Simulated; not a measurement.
HfRh:
```
HfRh
1.0
    3.27392     0.00000     0.00000
    0.00000     3.27392     0.00000
    0.00000     0.00000     3.27392
Hf Rh
1 1
Direct
  0.00000   0.00000   0.00000
  0.50000   0.50000   0.50000
```

Relaxed with PBE. Special points in fractions of this cell's reciprocal vectors: Γ (0.000, 0.000, 0.000); X (0.000, 0.500, 0.000); M (0.500, 0.500, 0.000); R (0.500, 0.500, 0.500).

Q: List the band energies nearest the Fermi level at these points for DFT-PBE with spin–orbit coupling with PAW potentials.

A: In eV from the Fermi level; about four levels below and three above (degenerate sets whole), none deeper than 8.9 eV; points with the same levels are listed once.

| k | below | above |
|---|---|---|
| Γ | -2.42 -2.42 -2.42 -2.42 -2.17 -2.17 | 1.39 1.39 1.39 1.39 |
| X | -1.76 -1.76 -0.98 -0.98 | 0.13 0.13 1.07 1.07 |
| M | -1.02 -1.02 -0.16 -0.16 | 0.44 0.44 1.02 1.02 |
| R | -0.95 -0.95 -0.95 -0.95 | 5.75 5.75 5.75 5.75 |

Space group Pm-3m (CsCl type). The first step of the workflow began from a Materials Project structure, measured or hypothetical; the Crystallography Open Database files this formula in space group No. 221, but the cells were not matched. Its standing as an ambient phase is unchecked. The PBE relaxation kept the symmetry of its start; of distortions, only those at the zone centre were tested. The run is not spin-polarised.

Potentials: the later of the program's two PAW sets.
